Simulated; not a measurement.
Given:

Te2Pt:
Space group P-3m1 (No. 164); a = 4.048 Å, b = 4.048 Å, c = 5.496 Å, α = 90.00°, β = 90.00°, γ = 120.00°

```json
[
 {"atom": "Te", "site": "2d", "symmetry": "3m.", "x": "0.3333", "y": "0.6667", "z": "0.2484"},
 {"atom": "Pt", "site": "1a", "symmetry": "-3m.", "x": "0.0000", "y": "0.0000", "z": "0.0000"}
]
```

This is the r²SCAN-relaxed structure.

Problem. All from DFT-r²SCAN with PAW potentials, unless another level is named. Give the electronic character.

Solution. metallic (no gap).

Problem. And the formation energy from the elements (no fitted shifts)?

Solution. -0.43 eV/atom.

Problem. Give the density of states at the Fermi level.

Solution. 0.37 states/eV per atom (mean over ±0.08 eV).

Symmetry was held in the r²SCAN relaxation. No spin polarisation was allowed. A crystal of weakly bound layers computed without a dispersion correction: the cell and the soft elastic constants depend strongly on that. The references are the lowest solids computed at this level, not always the standard phases. Scalar-relativistic: spin–orbit coupling is off unless named, which matters more the heavier the elements.

Potentials: the later of the program's two PAW sets.
